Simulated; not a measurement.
## TiAu (P4/nmm), a vibration from a frozen displacement

All numbers below come from DFT PBE, scalar-relativistic, plane waves, PAW. Cutoff 420 eV, Γ-centred 14×14×8 k-points, Gaussian smearing of 0.15 eV. Spin–orbit coupling is left out, which matters for the heavy elements here. No spin polarisation. Energies are free energies at this smearing, counted from the undisturbed cell; pressure is positive in compression.

Reference structure (relaxed at this level; it needn't be the usual structure):

```xyz
4
Lattice="3.3495 0.0000 0.0000 0.0000 3.3495 0.0000 0.0000 0.0000 6.1165" Properties=species:S:1:pos:R:3 pbc="T T T"
Ti    0.0000    1.6747    5.2922
Ti    1.6747    0.0000    0.8243
Au    0.0000    1.6747    2.1984
Au    1.6747    0.0000    3.9181
```

Every Ti atom is moved by x along the Cartesian unit vector (1.000, 0.000, 0.000); the cell and all other atoms stay fixed. The cell's volume is 68.62 Å³; the moved atoms weigh 95.734 u together and the others 393.933 u. Some rows repeat others by symmetry and weren't run.

| x (Å) | ΔE (meV/cell) | total force on the moved atoms along the move (eV/Å) | pressure (GPa) |
| --- | --- | --- | --- |
| -0.1000 | 43.81 | 0.8764 | 0.3720 |
| -0.0875 | 33.54 | 0.7668 | 0.2928 |
| -0.0750 | 24.64 | 0.6572 | 0.2240 |
| -0.0625 | 17.11 | 0.5476 | 0.1658 |
| -0.0500 | 10.95 | 0.4380 | 0.1186 |
| -0.0250 | 2.74 | 0.2190 | 0.0550 |
| 0.0000 | 0.00 | 0.0000 | 0.0338 |
| 0.0250 | 2.74 | -0.2190 | 0.0550 |
| 0.0500 | 10.95 | -0.4380 | 0.1186 |
| 0.0625 | 17.11 | -0.5476 | 0.1658 |
| 0.0750 | 24.64 | -0.6572 | 0.2240 |
| 0.0875 | 33.54 | -0.7668 | 0.2928 |
| 0.1000 | 43.81 | -0.8764 | 0.3720 |

**Question.** What frequency belongs to this motion?

**Answer.** The force constant is k = −dF/dx = 8.760 eV/Å², from the parabola through x = -0.0250, 0 and 0.0250. In every cell the moved atoms swing against the rest, so the mass is μ = m₁m₂/(m₁ + m₂) = 77.017 u, and ν̃ = 521.5 cm⁻¹ × √(|k|/μ) = 176 cm⁻¹. To first order in x, and within 1 %, the force on every atom lies along the move and, within each of the two groups, in proportion to the atom's mass, so this is itself a mode at the zone centre of this cell.

**Question.** How far does the harmonic law reach?

**Answer.** At x = -0.100 Å, kx²/2 = 43.80 meV against the computed 43.81 meV (+0.0 %): the well is still close to harmonic there.

**Question.** The pressure changes with x². What does that say about the frequency under compression?

**Answer.** With E = k(V)x²/2, k ∝ V^(−2γ) and x scaling with the cell as V^(1/3), P − P0 = −∂E/∂V = (2γ − 2/3) ΔE/V. At x = 0.0500 Å, V(P − P0) = 68.62 × 0.08477 / 160.2 eV = 36.30 meV and ΔE = 10.95 meV, so γ = 1/3 + V(P − P0)/(2ΔE) = 1.99. This is the Grüneisen parameter of the motion under uniform scaling of the cell: shrinking the cell evenly by 1 % in volume raises the frequency by about 1.99 %.

In a metal these slopes depend on the k mesh and the smearing.

Cost: 7 runs of about 6.3 core-minutes in all, on Arm Neoverse V1 (shared hosts).